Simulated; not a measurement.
TiPbO₃ (cubic perovskite, space group No. 221) under volume change, the unnamed program at the LDA level (PAW), scaled uniformly.

| V (Å³/atom) | E − E(relaxed) (meV/atom) | P (GPa) |
|---|---|---|
| 10.668 | 72.3 | 23.91 |
| 11.020 | … | … |
| 11.372 | 7.1 | 6.70 |
| 11.723 | 0.0 | -0.01 |
| 12.075 | … | … |
| 12.427 | 24.4 | -10.56 |
| 12.779 | 52.2 | -14.66 |

Task: Complete the blanks.

Result: 
- 12.075, E − E(relaxed) (meV/atom): 6.4
- 12.075, P (GPa): -5.71
- 11.020, E − E(relaxed) (meV/atom): 30.3
- 11.020, P (GPa): 14.60

Task: What does a third-order Birch–Murnaghan fit give for V₀, B₀ and B′?

Result: V₀ = 11.72 Å³/atom, B₀ = 206 GPa, B′ = 4.4.

Space group Pm-3m (cubic perovskite). This is a known high-temperature phase of the composition, computed here at zero pressure and temperature. The LDA relaxation kept the symmetry of its start. At this level the phase is dynamically unstable (imaginary phonons). The run is not spin-polarised. Scalar-relativistic: spin–orbit coupling is off unless named, which matters more the heavier the elements.

Potentials: the earlier of the program's two PAW sets. The files were generated under PBE; for other functionals the program regenerates the frozen cores, and for LDA and PBEsol the local potential too.
